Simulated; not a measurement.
An input:

Input:
```yaml
crystal:
  lattice:
    - [1.763878763, -6.7570405423, 0.0]
    - [1.763878763, 6.7570405423, 0.0]
    - [0.0, 0.0, 3.5666379137]
  atoms:
    - { symbol: Ti, position: [0.8968508496, 0.1031491504, 0.75] }
    - { symbol: Ti, position: [0.1031491504, 0.8968508496, 0.25] }
    - { symbol: Si, position: [0.558265892, 0.441734108, 0.75] }
    - { symbol: Si, position: [0.441734108, 0.558265892, 0.25] }
    - { symbol: Si, position: [0.2497215293, 0.7502784707, 0.75] }
    - { symbol: Si, position: [0.7502784707, 0.2497215293, 0.25] }
kpoints:
  mp_grid: { grid: [12, 12, 12] }
hamiltonian:
  xc: r2scan
  pseudopotentials: { paw: { folder: ./paw }, kind: paw }
scf:
  occupations: { method: gaussian, width: 0.05 }
relax:
  f_tol: 0.01
  max_steps: 60
  cell: { stress_tol: 0.015 }
output: { eigenvalues: true }
```

Question: How many symmetry operations and irreducible k-points will the run report?

Answer: 8 operations, 301 of 1728 k-points.

Question: With a cutoff of 500 eV, how many plane waves at Γ?

Answer: 2175.

It took about 7 core-minutes (a rough figure) on shared server cores.

Space group Cmcm. The cell was relaxed with r²SCAN under the symmetry of its start. No spin polarisation was allowed.

Potentials: the earlier of the program's two PAW sets. The files were generated under PBE; for other functionals the program regenerates the frozen cores, and for LDA and PBEsol the local potential too.

The program is a plane-wave DFT code.
